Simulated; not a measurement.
MoAs4Si2:
```
CELL_PARAMETERS angstrom
      3.61755     0.00000     0.00000
     -1.80878     3.13289     0.00000
      0.00000     0.00000    46.00000
ATOMIC_POSITIONS crystal
  As 0.33333 0.66667 0.39211
  Si 0.66667 0.33333 0.41633
  As 0.66667 0.33333 0.46751
  Mo 0.00000 0.00000 0.50000
  As 0.66667 0.33333 0.53249
  Si 0.66667 0.33333 0.58367
  As 0.33333 0.66667 0.60789
```
The layer is periodic in x and y and isolated along z.

In-plane strain on the PBE-relaxed layer, atoms relaxed; PBE (plane waves, PAW). Band edges on the k-mesh, from the upper vacuum level. Strained cells keep their symmetry and size, so buckling under compression is not allowed; words on stability below refer to the unstrained layer.

```tsv
strain x / y (%)	ΔE (meV/atom)	tension xx (N/m)	tension yy (N/m)	thickness (Å)	VBM (eV)	CBM (eV)
-4 / -4	39.9	-10.63	-10.63	10.13	-4.53	-3.89
-2 / -2	9.7	-4.96	-4.96	10.03	-4.68	-3.97
-1 / 0	0.9	-1.85	-0.51	9.95	-4.80	-4.17
0 / 0	0.0	0.00	0.00	9.93	-4.84	-4.23
1 / 0	0.9	1.75	0.52	9.90	-4.88	-4.29
2 / 2	9.1	4.32	4.32	9.84	-4.97	-4.47
4 / 4	35.0	8.04	8.04	9.75	-4.93	-4.67
```

Space group P-6m2 (MA2Z4 (prismatic core, outer Z over the empty site)-type). The layer was typed in or built on a layer type; whether it exists free-standing was not checked. The PBE relaxation kept the symmetry of its start; its stability against distortions is not shown here. No spin polarisation was allowed. Spin–orbit coupling is left out wherever it is not named.

Potentials: the earlier of the program's two PAW sets.

Edges and masses are those of Kohn–Sham bands, whose gap is no quasiparticle gap.
